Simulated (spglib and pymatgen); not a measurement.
Ba₂HfS₄: one structure

Input:

```xyz
7
Lattice="-2.4736 2.4736 7.9265 2.4736 -2.4736 7.9265 2.4736 2.4736 -7.9265" Properties=species:S:1:pos:R:3 pbc="T T T"
Ba     0.0000     0.0000     5.6722
Ba     0.0000     0.0000    10.1808
Hf     0.0000     0.0000     0.0000
S      0.0000     2.4736     0.0000
S      2.4736     0.0000     0.0000
S      0.0000     0.0000    13.2950
S      0.0000     0.0000     2.5580
```

Q: Find the space group, the conventional cell and the occupied Wyckoff positions.

A: Tetragonal, point group 4/mmm, Pearson symbol tI14; the primitive cell holds 7 atoms. Sites, in one of the equivalent choices of origin:

Space group I4/mmm (No. 139); a = b = 4.9472 Å, c = 15.8530 Å, α = β = γ = 90.00°

```tsv
atom	site	symmetry	x	y	z
Ba	4e	4mm	0.0000	0.0000	0.3578
Hf	2a	4/mmm	0.0000	0.0000	0.0000
S	4c	mmm.	0.0000	0.5000	0.0000
S	4e	4mm	0.0000	0.0000	0.1614
```

Structure: Materials Project mp-9321, relaxed with DFT. Worked out with spglib and pymatgen to 0.01 Å.
